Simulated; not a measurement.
Hf (diamond, Fd-3m), a = 6.3709 Å, b = 6.3709 Å, c = 6.3709 Å, α = 90.00°, β = 90.00°, γ = 90.00°; the cell used has 2 atoms.

Relaxed with PBEsol.

**Question.** Which orbitals make up the states near the Fermi level in DFT-PBEsol with PAW potentials?

**Answer.** Within 0.5 eV of the Fermi level: Hf 5d 89 %, Hf 6s 9 %. Projections are on Löwdin-orthogonalised atomic valence shells; empty p or d shells of many metals are not among them.

**Question.** Tabulate the density of states.

**Answer.** States/eV per cell of 2 atoms, in 0.25 eV bins, energy from the Fermi level.

| E (eV) | total | Hf 5d | Hf 6s | Hf 5p |
|---|---|---|---|---|
| -7.85 | 0.00 | 0.00 | 0.00 | 0.00 |
| -7.60 | 0.00 | 0.00 | 0.00 | 0.00 |
| -7.35 | 0.00 | 0.00 | 0.00 | 0.00 |
| -7.10 | 0.00 | 0.00 | 0.00 | 0.00 |
| -6.85 | 0.00 | 0.00 | 0.00 | 0.00 |
| -6.60 | 0.00 | 0.00 | 0.00 | 0.00 |
| -6.35 | 0.00 | 0.00 | 0.00 | 0.00 |
| -6.10 | 0.00 | 0.00 | 0.00 | 0.00 |
| -5.85 | 0.00 | 0.00 | 0.00 | 0.00 |
| -5.60 | 0.00 | 0.00 | 0.00 | 0.00 |
| -5.35 | 0.00 | 0.00 | 0.00 | 0.00 |
| -5.10 | 0.11 | 0.00 | 0.11 | 0.00 |
| -4.85 | 0.20 | 0.00 | 0.19 | 0.00 |
| -4.60 | 0.26 | 0.00 | 0.24 | 0.00 |
| -4.35 | 0.32 | 0.01 | 0.30 | 0.00 |
| -4.10 | 0.37 | 0.02 | 0.34 | 0.00 |
| -3.85 | 0.44 | 0.03 | 0.39 | 0.00 |
| -3.60 | 0.51 | 0.05 | 0.44 | 0.01 |
| -3.35 | 0.60 | 0.08 | 0.50 | 0.01 |
| -3.10 | 0.77 | 0.15 | 0.60 | 0.01 |
| -2.85 | 0.89 | 0.21 | 0.65 | 0.01 |
| -2.60 | 0.82 | 0.22 | 0.57 | 0.01 |
| -2.35 | 0.75 | 0.23 | 0.50 | 0.01 |
| -2.10 | 0.68 | 0.24 | 0.42 | 0.01 |
| -1.85 | 0.63 | 0.30 | 0.31 | 0.01 |
| -1.60 | 2.46 | 2.17 | 0.25 | 0.01 |
| -1.35 | 3.58 | 3.15 | 0.37 | 0.02 |
| -1.10 | 3.57 | 3.25 | 0.26 | 0.02 |
| -0.85 | 3.41 | 3.07 | 0.29 | 0.02 |
| -0.60 | 3.25 | 2.82 | 0.37 | 0.02 |
| -0.35 | 4.38 | 3.90 | 0.42 | 0.03 |
| -0.10 | 4.58 | 3.81 | 0.67 | 0.04 |
| 0.15 | 4.87 | 4.34 | 0.41 | 0.05 |
| 0.40 | 4.48 | 4.22 | 0.15 | 0.04 |
| 0.65 | 3.71 | 3.41 | 0.16 | 0.04 |
| 0.90 | 3.91 | 3.50 | 0.17 | 0.05 |
| 1.15 | 3.66 | 3.17 | 0.14 | 0.04 |
| 1.40 | 2.39 | 1.91 | 0.07 | 0.02 |
| 1.65 | 0.54 | 0.49 | 0.01 | 0.00 |
| 1.90 | 0.82 | 0.74 | 0.01 | 0.01 |
| 2.15 | 3.51 | 3.16 | 0.07 | 0.04 |
| 2.40 | 2.96 | 2.47 | 0.15 | 0.03 |
| 2.65 | 1.88 | 1.53 | 0.08 | 0.01 |
| 2.90 | 2.40 | 1.82 | 0.19 | 0.01 |
| 3.15 | 3.02 | 2.19 | 0.28 | 0.01 |
| 3.40 | 0.68 | 0.30 | 0.08 | 0.00 |
| 3.65 | 0.79 | 0.37 | 0.07 | 0.00 |
| 3.90 | 1.20 | 0.76 | 0.11 | 0.00 |
| 4.15 | 1.39 | 0.95 | 0.13 | 0.00 |
| 4.40 | 1.83 | 1.25 | 0.19 | 0.00 |
| 4.65 | 1.56 | 1.19 | 0.12 | 0.00 |

The start of the workflow was typed in or built on a structure type; neither database checked (COD, Materials Project) lists it. It is not the phase usual at ambient conditions (space group No. 194). Symmetry was held in the PBEsol relaxation. At this level the phase is mechanically unstable. No spin polarisation was allowed. Scalar-relativistic: spin–orbit coupling is off unless named, which matters more the heavier the elements.

Potentials: the earlier of the program's two PAW sets. The files were generated under PBE; for other functionals the program regenerates the frozen cores, and for LDA and PBEsol the local potential too.
